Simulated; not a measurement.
Computed with an electronic-structure code (plane waves, PAW, 500 eV cutoff): r²SCAN, scalar-relativistic, no spin polarisation, 12×12×12 k-mesh, Gaussian smearing of 0.05 eV. The datasets are the program's generated set soft_2.

A crystal of composition XH, relaxed at this level of theory, gives this pattern between 10° and 80°.

Cu Kα1 powder pattern (kinematic, no thermal factors).
```tsv
2θ (°)	relative intensity
29.81	100
34.56	53
49.67	39
59.01	47
61.92	14
72.89	7
```

Q: Which lattice and cell does the pattern come from?

A: Cubic, space group Fm-3m (No. 225), a = 5.187 Å, b = 5.187 Å, c = 5.187 Å, α = 90.00°, β = 90.00°, γ = 90.00°. The line positions fix the lattice at most, not the space group, and lines under 1 % of the strongest aren't listed; this is the group of the computed cell.

A compound XH has these computed properties.

```
Band gap                                              : zero (metallic)
Density of states at the Fermi level                  : 0.71 states/(eV·atom)
Bader charges                                         : X 0.71; H -0.69 e
f electrons (orthogonalised atomic orbitals)          : X 0.55
Formation energy from the elements (0 K, uncorrected) : -0.29 eV/atom
Bulk modulus (Birch–Murnaghan)                        : 84 GPa
Pressure derivative B0′                               : 4.2
```

Sites: X on 4b, H on 4a.

Q: Which element is X?
A. Th
B. Ra
C. Ac
D. Pa

A: A. X is Th, so the compound is ThH.

The cell came from substitution into a structure type; whether the compound takes it is for experiment to say.

For elements this heavy, spin–orbit coupling would shift levels and gaps; it isn't included here. The cell is a metal with an odd number of electrons, and spin polarisation wasn't tried.

Timing: 6 of the runs behind this (r2SCAN single point; inputs of 2 atoms) took 2.1 to 13 s of wall time each (median 2.3 s), on 2 threads of Arm Neoverse V2. Launch command: `dft run input.yaml --threads 2 --pin off --max-ram 3072MiB --backend cpu --events-out ev --progress --plain --runs-dir out`. The hosts were shared with other jobs. The program was a development build.
